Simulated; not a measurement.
CaB$_{6}$:
```xyz
7
Lattice="4.1354 0.0000 0.0000 0.0000 4.1354 0.0000 0.0000 0.0000 4.1354" Properties=species:S:1:pos:R:3 pbc="T T T"
Ca     2.0677     2.0677     2.0677
B      0.0000     0.0000     1.2298
B      0.0000     0.0000     2.9056
B      1.2298     0.0000     0.0000
B      2.9056     0.0000     0.0000
B      0.0000     1.2298     0.0000
B      0.0000     2.9056     0.0000
```

Relaxed with HSE06. Special points in fractions of this cell's reciprocal vectors: Γ (0.000, 0.000, 0.000); X (0.000, 0.500, 0.000); M (0.500, 0.500, 0.000); R (0.500, 0.500, 0.500).

Question: List the band energies nearest the valence-band maximum at these points for HSE06 (plane waves, PAW).

Answer: In eV from the valence-band maximum; about four levels below and three above (degenerate sets whole), none deeper than 8.9 eV; points with the same levels are listed once.

```
k                                below           above
-  -----------------------------------  --------------
Γ        -6.12 -6.12 -0.40 -0.40 -0.40  3.57 3.57 3.57
X               -2.70 -2.70 -2.18 0.00  0.42 4.12 4.12
M              -3.02 -3.02 -1.84 -1.84  3.73 3.73 5.24
R  -4.93 -4.93 -4.93 -1.41 -1.41 -1.41  4.91 6.12 6.12
```

Space group Pm-3m. The HSE06 relaxation kept the symmetry of its start. The hybrid was solved on a coarse mesh, the path and, where they were found, the r²SCAN edge points; its band edges are the extreme levels among these.

Potentials: the later of the program's two PAW sets.
